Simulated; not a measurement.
The relaxed structure here is a generated cell of Os: the first start was made by placing the elements on the sites of a structure type, and the end was not matched to a known phase here, so it may be hypothetical. Known forms of Os include space group No. 194.

A relaxed structure of Os. Space group P4₃2₁2 (No. 96). Computed with r2SCAN (plane waves to 500 eV, PAW, scalar-relativistic).

```cif
data_Os12
_chemical_formula_sum 'Os12'
_space_group_name_H-M_alt 'P43212'
_space_group_IT_number 96
_space_group_name_Hall 'P 4nw 2abw'
_cell_length_a 4.80021
_cell_length_b 4.80021
_cell_length_c 7.85001
_cell_angle_alpha 90.000
_cell_angle_beta 90.000
_cell_angle_gamma 90.000
loop_
_atom_site_label
_atom_site_type_symbol
_atom_site_symmetry_multiplicity
_atom_site_Wyckoff_symbol
_atom_site_fract_x
_atom_site_fract_y
_atom_site_fract_z
_atom_site_occupancy
Os1 Os 4 a 0.14252 0.14252 0.50000 1
Os2 Os 8 b 0.25377 0.14056 0.15976 1
```

For Os, the volume per atom comes out as 15.07 Å³ and the band gap is zero (metallic). The density of states at the Fermi level comes out as about 0.87 states/eV/atom (0.05 eV Fermi–Dirac broadening, 8×8×5 k-mesh), the shortest distances is Os–Os 2.54 Å and the k-mesh is 8×8×5.

Band energies at high-symmetry points (eV from the Fermi level; labels of this space group; no spin-orbit coupling), from −5 eV up to 3.0 eV:

```tsv
point	energies
Γ	-4.78 -4.78 -4.54 -4.47 -4.47 -4.28 -3.97 -3.93 -3.82 -3.55 -3.55 -3.43 -3.37 -3.10 -2.77 -2.77 -2.44 -2.44 -2.39 -2.20 -2.20 -2.03 -1.95 -1.60 -1.55 -1.55 -0.96 -0.96 -0.96 -0.85 -0.61 -0.38 -0.38 0.11 0.23 0.23 0.34 0.76 0.76 1.16 1.34 1.39 1.39 1.65 1.67 1.79 1.82 2.17 2.17
X	-4.69 -4.69 -4.51 -4.51 -4.13 -4.13 -3.81 -3.81 -3.73 -3.73 -3.27 -3.27 -2.98 -2.98 -2.63 -2.63 -2.51 -2.51 -1.95 -1.95 -1.82 -1.82 -1.49 -1.49 -1.22 -1.22 -1.01 -1.01 -0.54 -0.54 -0.40 -0.40 0.29 0.29 0.74 0.74 0.92 0.92 1.39 1.39 1.58 1.58 1.99 1.99 2.35 2.35 2.49 2.49
M	-4.55 -4.55 -3.95 -3.95 -3.79 -3.79 -3.69 -3.69 -3.61 -3.61 -2.95 -2.95 -2.35 -2.35 -2.29 -2.29 -1.17 -1.17 -1.01 -1.01 -0.67 -0.67 -0.62 -0.62 -0.22 -0.22 0.17 0.17 0.29 0.29 0.86 0.86 1.09 1.09 1.10 1.10 1.73 1.73 2.02 2.02 2.52 2.52
Z	-4.65 -4.65 -4.59 -4.59 -3.98 -3.98 -3.79 -3.79 -3.40 -3.40 -3.39 -3.39 -2.98 -2.98 -2.56 -2.56 -2.41 -2.41 -2.28 -2.28 -2.00 -2.00 -1.87 -1.87 -1.64 -1.64 -1.33 -1.33 -1.10 -1.10 -0.22 -0.22 -0.04 -0.04 0.55 0.55 0.97 0.97 1.10 1.10 1.55 1.55 1.56 1.56 2.69 2.69
R	-4.81 -4.81 -4.61 -4.61 -4.15 -4.15 -3.87 -3.87 -3.65 -3.65 -3.50 -3.50 -3.25 -3.25 -2.62 -2.62 -2.20 -2.20 -2.02 -2.02 -1.68 -1.68 -1.62 -1.62 -1.49 -1.49 -1.17 -1.17 -0.60 -0.60 -0.41 -0.41 0.52 0.52 0.75 0.75 0.87 0.87 1.31 1.31 2.01 2.01 2.17 2.17 2.59 2.59 2.62 2.62
A	-4.63 -4.63 -4.63 -4.63 -3.56 -3.56 -3.56 -3.56 -3.06 -3.06 -3.06 -3.06 -2.31 -2.31 -2.31 -2.31 -1.74 -1.74 -1.74 -1.74 -0.68 -0.68 -0.68 -0.68 0.07 0.07 0.07 0.07 0.42 0.42 0.42 0.42 1.54 1.54 1.54 1.54 2.24 2.24 2.24 2.24 2.44 2.44 2.44 2.44
```

No spin polarisation in the result.

The run could not lose the symmetry of its start: the end is stationary, and may be a saddle point rather than a minimum.
